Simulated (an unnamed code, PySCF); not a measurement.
## BO (SMILES [B]=O, multiplicity 2): properties at several levels of theory

**Molecular properties.** Dipole moment: 2.49 D (CAM-B3LYP/def2-TZVPD, PySCF) [1]. Dipole moment: 2.52 D (M06-2X/def2-TZVPD, PySCF) [1]. Dipole moment: 2.17 D (PBE/def2-TZVPD, PySCF) [1]. Dipole moment: 2.33 D (r2SCAN/def2-TZVPD, PySCF) [1]. Mean static polarisability: 16.9 bohr³ (CAM-B3LYP/def2-TZVPD, PySCF) [1]. Mean static polarisability: 16.3 bohr³ (M06-2X/def2-TZVPD, PySCF) [1]. Mean static polarisability: 17.8 bohr³ (PBE/def2-TZVPD, PySCF) [1]. Mean static polarisability: 17.0 bohr³ (r2SCAN/def2-TZVPD, PySCF) [1]. Atomisation energy De: 811.0 kJ/mol (CCSD(T)/CBS(cc-pVQZ,cc-pV5Z), the unnamed code) [2]. Vertical electron affinity (to the singlet; negative means unbound): 2.46 eV (CCSD(T)/CBS(aug-cc-pVTZ,aug-cc-pVQZ), the unnamed code) [2].

[1] gas phase, geometry B3LYP-D3(BJ)/def2-TZVPD. [2] geometry B3LYP-D3(BJ)/def2-TZVP (unnamed code). Frozen core, no spin-orbit coupling.

Read each number with its level of theory.
